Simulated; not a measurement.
GaN (NiAs type, P6_3/mmc) under volume change, DFT-HSE06 with PAW potentials, shape and atoms relaxed at each volume.

| V (Å³/atom) | E − E(relaxed) (meV/atom) | P (GPa) |
|---|---|---|
| 8.677 | 67.5 | 27.48 |
| 8.963 | 28.3 | 16.78 |
| 9.250 | 6.6 | 7.69 |
| 9.536 | 0.0 | -0.04 |
| 9.822 | ___ | ___ |
| 10.108 | ___ | ___ |
| 10.394 | 49.1 | -16.91 |

### Question
Complete the blanks.

### Answer

- 10.108, E − E(relaxed) (meV/atom): 23.0
- 10.108, P (GPa): -12.18
- 9.822, E − E(relaxed) (meV/atom): 6.1
- 9.822, P (GPa): -6.60

### Question
What does a third-order Birch–Murnaghan fit give for V₀, B₀ and B′?

### Answer
V₀ = 9.53 Å³/atom, B₀ = 237 GPa, B′ = 4.4.

A made-up cell: these elements were put on the sites of a structure type; the Crystallography Open Database copy checked does not list it. It is not the phase usual at ambient conditions (space group No. 186, 216). Symmetry was held in the HSE06 relaxation; whether a distortion lowers the energy is not shown.

Potentials: the later of the program's two PAW sets.
